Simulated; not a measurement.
AlRu:
```xyz
2
Lattice="1.4229 0.8215 3.9302 -1.4229 0.8215 3.9302 0.0000 -1.6430 3.9302" Properties=species:S:1:pos:R:3 pbc="T T T"
Al     0.0000     0.0000     0.0000
Ru     0.0000     0.0000     5.8953
```

Relaxed with PBEsol. Special points in fractions of this cell's reciprocal vectors: Γ (0.000, 0.000, 0.000); T (0.500, 0.500, 0.500); H2 (0.804, 0.196, 0.500); H0 (0.500, -0.196, 0.196); L (0.500, 0.000, 0.000); S0 (0.348, -0.348, 0.000); S2 (0.652, 0.000, 0.348); F (0.500, 0.000, 0.500).

Question: List the band energies nearest the Fermi level at these points for PBEsol in a plane-wave PAW code.

Answer: In eV from the Fermi level; about four levels below and three above (degenerate sets whole), none deeper than 8.9 eV; … stands for higher levels left out; points with the same levels are listed once.

```csv
k,below,above
Γ,-1.78 -1.78 -0.37 -0.17 -0.17,6.35 …
T,-6.41 -2.28 -1.80 -1.80,0.03 0.03 9.23
H2,-3.54 -3.38 -2.67 -1.63,0.45 2.86 3.69
L,-4.62 -3.24 -2.69 -1.16,1.54 3.43 3.99
S0,-3.54 -3.43 -2.74 -1.87,0.69 2.56 4.05
F,-4.33 -3.05 -1.81 -0.76,0.80 1.54 4.07
```

Space group R-3m. The cell is a constructed one: a structure type filled with these elements; neither database checked (COD, Materials Project) lists it. COD files the formula under space group No. 221, so this cell is another polymorph or a model. Its standing as an ambient phase is unchecked. Symmetry was held in the PBEsol relaxation; of distortions, only those at the zone centre were tested. The run is not spin-polarised. Scalar-relativistic: spin–orbit coupling is off unless named, which matters more the heavier the elements.

Potentials: the later of the program's two PAW sets.
